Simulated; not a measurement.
NbO:
```xyz
6
Lattice="4.2337 0.0000 0.0000 0.0000 4.2337 0.0000 0.0000 0.0000 4.2337" Properties=species:S:1:pos:R:3 pbc="T T T"
Nb     2.1168     0.0000     2.1168
Nb     0.0000     2.1168     2.1168
Nb     2.1168     2.1168     0.0000
O      0.0000     2.1168     0.0000
O      2.1168     0.0000     0.0000
O      0.0000     0.0000     2.1168
```

Relaxed with PBE. Special points in fractions of this cell's reciprocal vectors: Γ (0.000, 0.000, 0.000); X (0.000, 0.500, 0.000); M (0.500, 0.500, 0.000); R (0.500, 0.500, 0.500).

Task: List the band energies nearest the Fermi level at these points for PBE (plane waves, PAW).

Result: In eV from the Fermi level; about four levels below and three above (degenerate sets whole), none deeper than 8.9 eV; points with the same levels are listed once.

```tsv
k	below	above
Γ	-4.72 -4.72 -4.72 -3.52 -3.52 -3.52	0.25 0.25 0.25
X	-3.05 -0.93 -0.93 -0.66	0.21 0.21 0.39
M	-2.21 -2.07 -1.46 -1.46	0.84 0.84 0.95
R	-4.69 -4.69 -2.35 -2.35 -2.35	0.82 1.92 2.28 2.28 2.28
```

Space group Pm-3m. The first step of the workflow began from a Materials Project structure, measured or hypothetical; the Crystallography Open Database files this formula in space group No. 221, but the cells were not matched. Whether it is the stable phase at ambient conditions was not checked. Symmetry was held in the PBE relaxation; its stability against distortions is not shown here. No spin polarisation was allowed. With an odd number of electrons in the cell and no spin polarisation, the count alone makes it a metal. Spin–orbit coupling is left out wherever it is not named.

Potentials: the earlier of the program's two PAW sets.
